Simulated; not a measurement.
TaP in space group I4_1md (No. 109; Ta on 4a, P on 4a) under volume change, DFT-PBEsol with PAW potentials, shape and atoms relaxed at each volume.

```tsv
V (Å³/atom)	E − E(relaxed) (meV/atom)	P (GPa)
14.049	99.6	24.87
14.512	41.9	15.28
14.975	9.9	7.05
15.438	0.0	0.00
15.901	9.0	-6.04
16.364	34.1	-11.22
16.827	73.1	-15.64
```

What does a third-order Birch–Murnaghan fit give for V₀, B₀ and B′?

V₀ = 15.44 Å³/atom, B₀ = 217 GPa, B′ = 4.1.

The first step of the workflow began from a Materials Project structure, measured or hypothetical; the Crystallography Open Database copy checked does not list it. COD files the formula under space group No. 141, so this cell is another polymorph or a model. Its standing as an ambient phase is unchecked. Symmetry was held in the PBEsol relaxation; of distortions, only those at the zone centre were tested. No spin polarisation was allowed. Spin–orbit coupling is left out wherever it is not named.

Potentials: the later of the program's two PAW sets.
